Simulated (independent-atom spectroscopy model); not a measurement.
# X-ray reflectivity of Cu / Co / SiO₂

Model calculation of the specular X-ray reflectivity by Parratt recursion with Névot-Croce roughness and Henke factors; no beam divergence or background; θ is the grazing angle of incidence, not 2θ. Photon energy 6930.3 eV; layers from the top.

```tsv
layer	density (g/cm³)	thickness (nm)	roughness of its top (nm)
Cu	8.18	4.22	0.72
Co	8.06	49.6	0.73
SiO₂	2.2	substrate	0.32
```

(θ (°), log₁₀ R): (0.070, 0.00), (0.090, -0.01), (0.110, -0.01), (0.130, -0.01), (0.150, -0.01), (0.170, -0.01), (0.190, -0.01), (0.210, -0.01), (0.230, -0.02), (0.250, -0.02), (0.270, -0.02), (0.290, -0.02), (0.310, -0.02), (0.330, -0.03), (0.350, -0.03), (0.370, -0.04), (0.390, -0.04), (0.410, -0.06), (0.430, -0.10), (0.450, -0.48), (0.470, -0.57), (0.490, -0.73), (0.510, -0.81), (0.530, -1.40), (0.550, -0.89), (0.570, -1.33), (0.590, -1.66), (0.610, -1.15), (0.630, -1.42), (0.650, -2.30), (0.670, -1.52), (0.690, -1.45), (0.710, -2.04), (0.730, -2.30), (0.750, -1.69), (0.770, -1.75), (0.790, -2.46), (0.810, -2.48), (0.830, -1.92), (0.850, -1.98), (0.870, -2.67), (0.890, -2.83), (0.910, -2.17), (0.930, -2.17), (0.950, -2.72), (0.970, -3.41), (0.990, -2.46), (1.010, -2.34), (1.030, -2.72), (1.050, -4.22)

The reflectivity stays below one half from 0.45° on. Away from its ends the grid shows 7 minima deeper than 0.02 in log₁₀ R, and log₁₀ R is -4.2 at 1.05°.
